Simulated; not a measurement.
SiSe2: computed property card

SiSe$_{2}$:
```
CELL_PARAMETERS angstrom
     -2.99366     4.87288     2.92387
      2.99366    -4.87288     2.92387
      2.99366     4.87288    -2.92387
ATOMIC_POSITIONS crystal
  Se 0.87708 0.78663 0.66371
  Se 0.37708 0.71337 0.09046
  Se 0.62292 0.28663 0.90954
  Se 0.12292 0.21337 0.33629
  Si 0.75000 0.75000 0.00000
  Si 0.25000 0.25000 0.00000
```

Space group Ibam (No. 72); conventional cell a = 5.987 Å, b = 9.746 Å, c = 5.848 Å, α = β = γ = 90.00°.

Method: the unnamed program at the r²SCAN+D4 level (PAW). Geometry: relaxed at this level of theory. Other levels are named where they apply.

### Cell and energy

```yaml
volume_per_atom: 28.44 Å³
density: 3.62 g/cm³
Formation energy from the elements (no fitted shifts): -0.50 eV/atom
```

### Electronic structure

```yaml
band_gap: 2.10 eV (indirect)
valence_band_maximum: on the Σ0–Γ line, 15 % of the way from Σ0 (k = 0.292, -0.292, -0.292 in fractions of the reciprocal vectors)
conduction_band_minimum: at X (k = 0.500, 0.500, 0.500 in fractions of the reciprocal vectors)
smallest_direct_gap_on_the_standard_path: 2.32 eV
electron_effective_mass: 0.47, 0.60, 2.1 mₑ (principal values)
hole_effective_mass: 1.1, 1.1, 2.5 mₑ (principal values)
HSE06 gap on the r²SCAN+D4 cell: 2.69 eV
```

### Mechanics

```yaml
Elastic constants (relaxed ions, GPa): C11 = 13.5, C22 = 12.0, C33 = 99.2, C12 = 9.9, C13 = -1.5, C23 = 4.9, C44 = 5.3, C55 = 0.4, C66 = 9.3
mechanical_stability: marginal (the smallest eigenvalue of C is near zero)
```

### Dielectric response

```yaml
Electronic dielectric constant ε∞ (DFPT): 3.91 (xx), 4.23 (yy), 5.91 (zz)
Static dielectric constant ε0 (ions relaxed, cell fixed): 4.16 (xx), 4.47 (yy), 9.00 (zz)
Born charges (a third of the trace): Se -1.15, Si +2.31 e
```

### Phonons

```yaml
Highest zone-centre frequency (without LO–TO term): 507 cm^-1
zone_centre_stability: no imaginary mode at Γ
```

The cell was relaxed with r²SCAN+D4 under the symmetry of its start. The references are the lowest solids computed at this level, not always the standard phases. Spin–orbit coupling is left out wherever it is not named.

Potentials: the later of the program's two PAW sets.
